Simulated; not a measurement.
Computed with DFT PBE, scalar-relativistic, plane waves, PAW. Settings: cutoff 420 eV, Γ-centred meshes spaced at most about 0.3 Å⁻¹ (2π included), Gaussian smearing. No spin polarisation.

Energies over the elements count from the elements' standard structures at the same level, with no fitted energy shifts.

All energies are static (0 K, no zero-point motion). Kohn–Sham gaps at this level usually fall short of measured ones. The reference form of S is held partly by dispersion forces, which this level lacks.

The competitors are the elements and 16 reference phases of this chemical system (from databases or known types, among them Cd2S, CdS, CdS2, Mg15Cd, Mg2Cd, Mg3Cd, Mg5Cd, Mg7Cd), relaxed at the same level; other known phases may be missing.

Question: Propose a crystal containing Mg, Cd and S that lies within 0.1 eV/atom of the hull of database phases or under it, with a gap near 0.9 eV.

Answer: Mg₃CdS₄, space group I4/mmm (No. 139), at -1.195 eV/atom against the elements, with a gap of 0.95 eV on its mesh. Mg on a site of symmetry 4/mmm has 6 S at 2.57–2.65 Å; Mg on a site of symmetry -4m2 has 6 S at 2.65–2.66 Å; around Cd lie 6 S at 2.65–2.74 Å; S on a site of symmetry 4mm has 5 Mg at 2.57–2.65 Å and 1 Cd at 2.74 Å; 1 more site not described.

```cif
data_structure
_symmetry_space_group_name_H-M 'P 1'
_symmetry_Int_Tables_number 1
_cell_length_a 6.5069
_cell_length_b 6.5069
_cell_length_c 6.5069
_cell_angle_alpha 131.875
_cell_angle_beta 131.875
_cell_angle_gamma 70.427
_cell_volume 149.68
loop_
_atom_site_label
_atom_site_type_symbol
_atom_site_fract_x
_atom_site_fract_y
_atom_site_fract_z
_atom_site_occupancy
Mg1 Mg 0.00000 0.00000 0.00000 1
Mg2 Mg 0.75000 0.25000 0.50000 1
Mg3 Mg 0.25000 0.75000 0.50000 1
Cd1 Cd 0.50000 0.50000 0.00000 1
S1 S 0.75783 0.75783 0.00000 1
S2 S 0.24217 0.24217 0.00000 1
S3 S 0.50000 0.00000 0.50000 1
S4 S 0.00000 0.50000 0.50000 1
```

The lowest competing mixture:

| phase | space group | source | share of atoms | ΔE_f (eV/atom) |
| --- | --- | --- | --- | --- |
| CdS | P6_3mc (No. 186) | COD | 0.2500 | -0.660 |
| MgS | Fm-3m (No. 225) | textbook type | 0.7500 | -1.444 |

The candidate lies 53 meV/atom above it. The candidate matches no cell in the subsets of the Crystallography Open Database and the Materials Project at hand. It is metastable at best. Checks: no imaginary mode on a 2×2×2 q mesh. The answer needn't be unique; the calculation gave this one.
